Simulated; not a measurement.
# Convergence notes, G0W0 on Sr₂SeO (ordering on rocksalt)

Sr₂SeO, ordered on the rocksalt lattice (R-3m) with 4 atoms a cell, relaxed with r2SCAN; one-shot G0W0 without spin-orbit coupling. Spin-unpolarised throughout. Whether this structure exists isn't addressed.

```
O Se Sr
1.0
     2.00614    1.15824    6.69244
    -2.00614    1.15824    6.69244
     0.00000   -2.31649    6.69244
O Se Sr
1 1 2
Direct
  0.00000 0.00000 0.00000
  0.50000 0.50000 0.50000
  0.26341 0.26341 0.26341
  0.73659 0.73659 0.73659
```

Gaps are read over the mesh points alone. G0W0 here is at a finite number of bands, screening cutoff and k mesh, not at the basis limit.
```json
{"start": "PBE", "potentials": "PAW", "frequency model": "contour deformation", "mesh": "4×4×4", "empty bands": "151", "screening cutoff (eV)": "80", "Kohn-Sham gap (eV)": "1.96", "G0W0 gap (eV)": "3.17", "rough cost": "3 core-minutes"}
{"start": "PBE", "potentials": "PAW", "frequency model": "contour deformation", "mesh": "4×4×4", "empty bands": "350", "screening cutoff (eV)": "140", "Kohn-Sham gap (eV)": "1.96", "G0W0 gap (eV)": "3.33", "rough cost": "12 core-minutes"}
{"start": "PBE", "potentials": "PAW", "frequency model": "contour deformation", "mesh": "4×4×4", "empty bands": "644", "screening cutoff (eV)": "210", "Kohn-Sham gap (eV)": "1.96", "G0W0 gap (eV)": "3.41", "rough cost": "50 core-minutes"}
{"start": "HSE06", "potentials": "PAW", "frequency model": "contour deformation", "mesh": "4×4×4", "empty bands": "350", "screening cutoff (eV)": "140", "Kohn-Sham gap (eV)": "2.91", "G0W0 gap (eV)": "3.81", "rough cost": "22 core-minutes"}
{"start": "LDA", "potentials": "PAW", "frequency model": "contour deformation", "mesh": "4×4×4", "empty bands": "350", "screening cutoff (eV)": "140", "Kohn-Sham gap (eV)": "1.78", "G0W0 gap (eV)": "3.26", "rough cost": "12 core-minutes"}
{"start": "r2SCAN", "potentials": "PAW", "frequency model": "contour deformation", "mesh": "4×4×4", "empty bands": "350", "screening cutoff (eV)": "140", "Kohn-Sham gap (eV)": "2.37", "G0W0 gap (eV)": "3.55", "rough cost": "15 core-minutes"}
{"start": "PBE", "potentials": "PAW", "frequency model": "Godby-Needs pole", "mesh": "4×4×4", "empty bands": "350", "screening cutoff (eV)": "140", "Kohn-Sham gap (eV)": "1.96", "G0W0 gap (eV)": "3.30", "rough cost": "15 core-minutes"}
```

The quasiparticle gap on this mesh is 3.41 eV (Γ to F), against 1.96 eV from PBE: +1.45 eV. Renormalisation factors Z lie between 0.74 and 0.81.

Raising bands and cutoff together moves the gap by +0.16 eV (80 to 140 eV), then +0.08 eV (140 to 210 eV); the last step is still large, so the basis limit isn't reached. Starting from HSE06 (2.91 eV against PBE's 1.96 eV) gives 3.81 eV, +0.48 eV from G0W0@PBE at the same screening cutoff. Starting from LDA (1.78 eV against PBE's 1.96 eV) gives 3.26 eV, -0.07 eV from G0W0@PBE at the same screening cutoff. Starting from r2SCAN (2.37 eV against PBE's 1.96 eV) gives 3.55 eV, +0.22 eV from G0W0@PBE at the same screening cutoff. The Godby-Needs plasmon pole differs from contour deformation by -0.03 eV. r2SCAN runs take a wave cutoff of 500 eV.

Hardware for the timed runs behind this: 2 threads of Arm Neoverse V1. The hosts were shared with other jobs. The program was a development build.
